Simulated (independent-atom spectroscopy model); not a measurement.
Calculated thin-foil intensities (RBEB ionisation, xraylib yields and rates) for an ideal detector. Only a fixed set of main lines is modelled (Kα, Kβ; from Sc Lℓ, Lη, Lα, Lβ1-4,6,15, Lγ1-3; from Gd Mα and Mβ, which are rough), and Siegbahn partners within 80 eV are merged at their weighted mean. Lines under 0.5 % are left out. Conditions: 300 keV beam, spectrum up to 20 keV.

Problem. Every element of the compound shows at least one peak. Which elements are present, and in what ratio?

| energy (keV) | relative intensity |
| --- | --- |
| 0.678 | 6.9 |
| 0.693 | 1.8 |
| 0.776 | 78.8 |
| 0.791 | 22.6 |
| 0.866 | 4.4 |
| 1.185 | 13.1 |
| 1.217 | 5.2 |
| 1.740 | 20.7 |
| 1.836 | 0.57 |
| 5.362 | 0.98 |
| 6.054 | 23.8 |
| 6.687 | 2.1 |
| 6.713 | 10.7 |
| 6.832 | 3.0 |
| 6.925 | 100.0 |
| 7.102 | 4.0 |
| 7.649 | 13.5 |
| 7.790 | 1.9 |
| 8.098 | 1.2 |

In this model the signal per atom, relative to the largest, is 1.00 for the peak at 6.925, 0.950 for the peak at 6.054, 0.826 for the peak at 1.740.

Solution. GdCo₄Si. Assignments: 0.678 Co Lℓ, 0.693 Co Lη, 0.776 Co Lα1,2, 0.791 Co Lβ1, 0.866 Co Lβ3,4, 1.185 Gd Mα1,2, 1.217 Gd Mβ, 1.740 Si Kα1,2, 1.836 Si Kβ1,3, 5.362 Gd Lℓ, 6.054 Gd Lα1,2, 6.687 Gd Lβ4, 6.713 Gd Lβ1, 6.832 Gd Lβ3, 6.925 Co Kα1,2, 7.102 Gd Lβ2,15, 7.649 Co Kβ1,3, 7.790 Gd Lγ1, 8.098 Gd Lγ2,3. Intensity over signal per atom gives Co 100.0/1.00 ≈ 100, Gd 23.8/0.950 ≈ 25, Si 20.7/0.826 ≈ 25, in the ratio 4 : 1 : 1.
